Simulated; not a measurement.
P$_{3}$N$_{5}$:
```
P3N5
1.0
    4.06542     2.93112     0.00000
   -4.06542     2.93112     0.00000
   -3.98636     0.00000     8.27109
P N
6 10
Direct
  0.51736   0.51736   0.75000
  0.48264   0.48264   0.25000
  0.33804   0.07012   0.05509
  0.66196   0.92988   0.94491
  0.07012   0.33804   0.44491
  0.92988   0.66196   0.55509
  0.49991   0.78951   0.09992
  0.50009   0.21049   0.90008
  0.78951   0.49991   0.40008
  0.21049   0.50009   0.59992
  0.77012   0.50739   0.69128
  0.22988   0.49261   0.30872
  0.50739   0.77012   0.80872
  0.49261   0.22988   0.19128
  0.00000   0.00000   0.00000
  0.00000   0.00000   0.50000
```

Relaxed with r²SCAN. Special points in fractions of this cell's reciprocal vectors: Γ (0.000, 0.000, 0.000); C (0.410, 0.410, 0.000); C2 (-0.410, 0.590, 0.000); Y2 (-0.500, 0.500, 0.000); M2 (-0.500, 0.500, 0.500); D (-0.349, 0.651, 0.500); D2 (0.349, 0.349, 0.500); A (0.000, 0.000, 0.500); L2 (0.000, 0.500, 0.500); V2 (0.000, 0.500, 0.000).

List the band energies nearest the valence-band maximum at these points for plane-wave PAW r²SCAN.

In eV from the valence-band maximum; about four levels below and three above (degenerate sets whole), none deeper than 8.9 eV; points with the same levels are listed once.

| k | below | above |
|---|---|---|
| Γ | -1.20 -0.87 -0.40 0.00 | 4.89 5.18 5.66 |
| C | -1.23 -1.14 -1.00 -0.54 | 4.74 4.97 5.47 |
| Y2 | -1.12 -1.07 -0.83 -0.78 | 4.61 5.00 5.23 |
| M2 | -1.06 -1.06 -0.78 -0.78 | 4.84 4.84 5.56 5.56 |
| D | -1.10 -1.10 -0.83 -0.83 | 4.79 4.79 5.66 5.66 |
| A | -0.91 -0.91 -0.31 -0.31 | 5.00 5.00 5.70 5.70 |
| L2 | -1.48 -0.99 -0.82 -0.45 | 4.20 5.48 5.97 |
| V2 | -1.42 -1.15 -0.73 -0.26 | 4.14 5.23 5.89 |

Space group C2/c. The workflow started from a Materials Project entry (that database holds measured and hypothetical structures alike); the Crystallography Open Database copy checked does not list it. Its standing as an ambient phase is unchecked. The cell was relaxed with r²SCAN under the symmetry of its start; whether a distortion lowers the energy is not shown.

Potentials: the earlier of the program's two PAW sets.
